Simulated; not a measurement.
Given:

ZnGeN$_{2}$:
```yaml
crystal:
  lattice:
    - [5.39510, 0.00000, 0.00000]
    - [0.00000, 6.34048, 0.00000]
    - [0.00000, 0.00000, 5.13924]
  atoms:
    - { symbol: N, position: [0.06789, 0.11179, 0.36021] }
    - { symbol: N, position: [0.93211, 0.88821, 0.86021] }
    - { symbol: N, position: [0.43211, 0.61179, 0.86021] }
    - { symbol: N, position: [0.56789, 0.38821, 0.36021] }
    - { symbol: Zn, position: [0.08393, 0.62470, 0.99989] }
    - { symbol: Zn, position: [0.91607, 0.37530, 0.49989] }
    - { symbol: Zn, position: [0.41607, 0.12470, 0.49989] }
    - { symbol: Zn, position: [0.58393, 0.87530, 0.99989] }
    - { symbol: Ge, position: [0.07778, 0.12542, 0.99996] }
    - { symbol: Ge, position: [0.92222, 0.87458, 0.49996] }
    - { symbol: Ge, position: [0.42222, 0.62542, 0.49996] }
    - { symbol: Ge, position: [0.57778, 0.37458, 0.99996] }
    - { symbol: N, position: [0.09612, 0.63851, 0.38993] }
    - { symbol: N, position: [0.90388, 0.36149, 0.88993] }
    - { symbol: N, position: [0.40388, 0.13851, 0.88993] }
    - { symbol: N, position: [0.59612, 0.86149, 0.38993] }
```

This is the LDA-relaxed structure.

### Question
All from the unnamed program at the LDA level (PAW), unless another level is named. Estimate the bulk modulus (Birch–Murnaghan fit).

### Answer
195 GPa.

### Question
Predict the highest zone-centre frequency (without LO–TO term).

### Answer
780 cm⁻¹.

Space group Pna2_1. Symmetry was held in the LDA relaxation.

Potentials: the later of the program's two PAW sets.
